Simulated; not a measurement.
AcN (NiAs-type structure)

Method: PBE, scalar-relativistic; no spin polarisation; PAW, 600 eV, 10×10×6 k-mesh, Gaussian smearing of 0.05 eV. The datasets are the program's generated set soft_2.

```yaml
crystal:
  lattice:
    - [3.79849, 0.00000, 0.00000]
    - [-1.89925, 3.28959, 0.00000]
    - [0.00000, 0.00000, 6.67345]
  atoms:
    - { symbol: Ac, position: [0.00000, 0.00000, 0.00000] }
    - { symbol: Ac, position: [0.00000, 0.00000, 0.50000] }
    - { symbol: N, position: [0.33333, 0.66667, 0.25000] }
    - { symbol: N, position: [0.66667, 0.33333, 0.75000] }
```

The start was a prototype's sites filled with these elements, not a measured cell.

Cell and atoms are those of this level's equilibrium.

The cell has space group P6_3/mmc (read at 0.01 Å). In it the stress is 0.04, 0.04, -0.07, 0.00, 0.00, 0.00 GPa, so the shape isn't fully relaxed, and the largest force component 0.000 eV/Å. Each change below starts from this cell, without further relaxation. Stress is in GPa, positive in compression, in the order xx, yy, zz, yz, xz, xy; energies are counted from the cell above and are free energies with the smearing's entropy, which match forces and stress in a metal.

Q: What happens when atom 1 (Ac) is moved by 0.08 Å along z?

A: The energy changes by 24.2 meV per cell, and the force on it along the shift is -0.618 eV/Å (−F/u = 7.73 eV/Å²). Stress: 0.09, 0.09, -0.02, 0.00, 0.00, 0.00. The gap on the mesh goes from zero (metallic) to 0.03 eV (close to the smearing width).
```
atom  Fx (eV/Å)     Fy      Fz
 Ac1      0.000  0.000  -0.618
 Ac2      0.000  0.000   0.722
  N3      0.000  0.000  -0.039
  N4      0.000  0.000  -0.064
```
In a harmonic crystal the energy would rise by −½F·u = ½ × 7.73 × 0.08² eV = 24.7 meV, which matches.

Q: What happens when atom 3 (N) is moved by 0.12 Å along y?

A: The energy changes by 7.1 meV per cell, and the force on it along the shift is -0.119 eV/Å (−F/u = 0.99 eV/Å²). Stress: 0.22, 0.07, 0.18, 0.00, 0.00, 0.00.
```
atom  Fx (eV/Å)      Fy      Fz
 Ac1      0.000  -0.043  -0.068
 Ac2      0.000  -0.043   0.068
  N3      0.000  -0.119   0.000
  N4      0.000   0.204   0.000
```
In a harmonic crystal the energy would rise by −½F·u = ½ × 0.99 × 0.12² eV = 7.1 meV, which matches.

Q: What stress follows from an engineering strain of -1 % in xx, atoms carried along?

A: 1.98, 0.72, 0.17, 0.00, 0.00, 0.00 GPa; the energy changes by 5.2 meV per cell.
The change of the stress over the strain gives a clamped-atom stiffness of about 194 GPa for this component, a secant value that lies under the elastic constant in tension and over it in compression, by several per cent for each per cent of strain.
In a harmonic crystal the energy would rise by V(½Cε² − σ₀ε), with σ₀ the stress of the unstrained cell, = 5.2 meV, which matches.

Q: What stress follows from an engineering strain of -2 % in yz, atoms carried along?

A: 0.05, 0.07, -0.02, 0.20, 0.00, 0.00 GPa; the energy changes by 1.1 meV per cell.
The change of the stress over the strain gives a clamped-atom stiffness of about 10.2 GPa for this component.
In a harmonic crystal the energy would rise by V(½Cε² − σ₀ε), with σ₀ the stress of the unstrained cell, = 1.1 meV, which matches.

Q: All atoms and the cell are disturbed at random:
```
CELL_PARAMETERS angstrom
3.81857 -0.00767 0.01394
-1.91593 3.34815 -0.02634
0.02449 -0.03929 6.68846
ATOMIC_POSITIONS crystal
Ac 0.00896 0.02324 0.99234
Ac 0.00833 0.99528 0.50401
N 0.32645 0.65723 0.25052
N 0.65626 0.32425 0.75312
```
Give the energy change, the stress and the forces.

A: 32.4 meV per cell; stress -1.67, -3.32, -0.94, 0.02, -0.07, 0.28 GPa. The gap on the mesh goes from zero (metallic) to 0.11 eV (close to the smearing width).
```
atom  Fx (eV/Å)      Fy      Fz
 Ac1     -0.086   0.174   0.628
 Ac2      0.094  -0.108  -0.692
  N3     -0.037  -0.072   0.129
  N4      0.030   0.006  -0.065
```

Q: All atoms and the cell are disturbed at random:
```
CELL_PARAMETERS angstrom
3.83899 0.00310 -0.01067
-1.91681 3.33729 0.03053
-0.01875 0.05111 6.57528
ATOMIC_POSITIONS crystal
Ac 0.00667 0.02236 0.99846
Ac 0.00172 0.00969 0.49729
N 0.35031 0.68218 0.25376
N 0.64131 0.28577 0.75049
```
Give the energy change, the stress and the forces.

A: 53.5 meV per cell; stress -2.16, -2.72, 4.01, -0.04, 0.19, -0.13 GPa. The gap on the mesh goes from zero (metallic) to 0.09 eV (close to the smearing width).
```tsv
atom	Fx (eV/Å)	Fy	Fz
Ac1	-0.010	0.145	0.128
Ac2	-0.003	-0.007	-0.108
N3	-0.055	-0.343	-0.066
N4	0.068	0.206	0.047
```

These numbers lack spin–orbit coupling.

Run times: 7 timed runs behind this (PBE single point; inputs of 4 atoms) needed 18 to 72 s of wall time each (median 32 s), on 2 threads (processor not recorded). The program was a development build.
